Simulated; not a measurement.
BaS:
```cif
data_Ba4S4
_chemical_formula_sum 'Ba4 S4'
_space_group_name_H-M_alt 'Fm-3m'
_space_group_IT_number 225
_space_group_name_Hall '-F 4 2 3'
_cell_length_a 6.33152
_cell_length_b 6.33152
_cell_length_c 6.33152
_cell_angle_alpha 90.000
_cell_angle_beta 90.000
_cell_angle_gamma 90.000
loop_
_atom_site_label
_atom_site_type_symbol
_atom_site_symmetry_multiplicity
_atom_site_Wyckoff_symbol
_atom_site_fract_x
_atom_site_fract_y
_atom_site_fract_z
_atom_site_occupancy
Ba1 Ba 4 a 0.00000 0.00000 0.00000 1
S1 S 4 b 0.50000 0.50000 0.50000 1
```
(The calculation used a cell of 2 atoms; values per cell refer to that cell.)

A property workflow with DFT-PBEsol with PAW potentials, all on one shared machine, so costs are rough. They are CPU times relative to one bare SCF run on the 8×8×8 mesh, and the meshes differ between steps as listed.

| step | k-mesh, cutoff | relative cost |
|---|---|---|
| first relaxation (coarse mesh) | 7×7×7, 420 eV | 4 |
| final relaxation | 8×8×8, 420 eV | 3 |
| SCF, bands and DOS | 8×8×8, 420 eV | 7 |
| effective masses | 8×8×8, 420 eV | 2 |
| optical spectrum (independent particles) | 7×7×7, 420 eV | 10 |
| SCF and bands with spin–orbit coupling | 6×6×6, 420 eV | 20 |
| HSE06 SCF and levels | 6×6×6, 420 eV | 70 |
| elastic tensor (finite strains) | 8×8×8, 420 eV | 9 |
| ε∞ and Born charges (DFPT) | 8×8×8, 420 eV | 20 |
| six volumes for the equation of state | 8×8×8, 420 eV | 6 |

What the dearer levels buy for the gap:

```
level                k-mesh, cutoff  gap (eV)
-------------------  --------------  --------
PBEsol                8×8×8, 420 eV      2.04
PBEsol + spin–orbit   6×6×6, 420 eV      1.99
HSE06                 6×6×6, 420 eV      3.07
```

Two routes to the bulk modulus. The equation of state gives 46.5 GPa at cost 6; the elastic tensor gives K_Reuss = 46.5 GPa at cost 9, with the shear constants besides. The costs lie within a factor of two. The moduli agree to the digits shown.

Two routes to ε∞ (mean of the diagonal, meshes as listed). Independent particles give 5.50 at cost 10; DFPT with local fields gives 4.99 at cost 20 (that run also yields Born charges).

Symmetry was held in the PBEsol relaxation. Spin–orbit coupling is left out wherever it is not named.

Potentials: the later of the program's two PAW sets.
